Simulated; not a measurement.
SiRh:
```cif
data_Rh4Si4
_chemical_formula_sum 'Si4 Rh4'
_space_group_name_H-M_alt 'P 1'
_space_group_IT_number 1
_cell_length_a 4.67270
_cell_length_b 4.67270
_cell_length_c 4.67270
_cell_angle_alpha 90.000
_cell_angle_beta 90.000
_cell_angle_gamma 90.000
loop_
_space_group_symop_operation_xyz
  'x, y, z'
loop_
_atom_site_label
_atom_site_type_symbol
_atom_site_fract_x
_atom_site_fract_y
_atom_site_fract_z
_atom_site_occupancy
Si1 Si 0.15787 0.34213 0.65787 1
Si2 Si 0.34213 0.65787 0.15787 1
Si3 Si 0.65787 0.15787 0.34213 1
Si4 Si 0.84213 0.84213 0.84213 1
Rh1 Rh 0.84746 0.65254 0.34746 1
Rh2 Rh 0.65254 0.34746 0.84746 1
Rh3 Rh 0.34746 0.84746 0.65254 1
Rh4 Rh 0.15254 0.15254 0.15254 1
```

Relaxed with PBEsol.

Question: Decompose the optical modes at the zone centre into irreducible representations, and say which are infrared and Raman allowed.

Answer: Point group 23: Γ_opt = 2A + 2E + 5T. Infrared: T. Raman: A, E, T.

Question: Assign frequencies (DFPT, the unnamed program at the PBEsol level (PAW)).

Answer: A 115, E 173, T 178, T 209, T 274, E 275, T 309, A 320, T 363 cm⁻¹.

Space group P2_13. The first step of the workflow began from a Materials Project structure, measured or hypothetical; the Crystallography Open Database copy checked does not list it. COD files the formula under space group No. 14. Whether it is the stable phase at ambient conditions was not checked. The PBEsol relaxation kept the symmetry of its start; whether a distortion lowers the energy is not shown. No spin polarisation was allowed. As this level gives no gap, phonon frequencies hold no LO–TO term and depend on the k-mesh and smearing (Fermi–Dirac, 0.1 eV here).

Potentials: the earlier of the program's two PAW sets. The files were generated under PBE; for other functionals the program regenerates the frozen cores, and for LDA and PBEsol the local potential too.
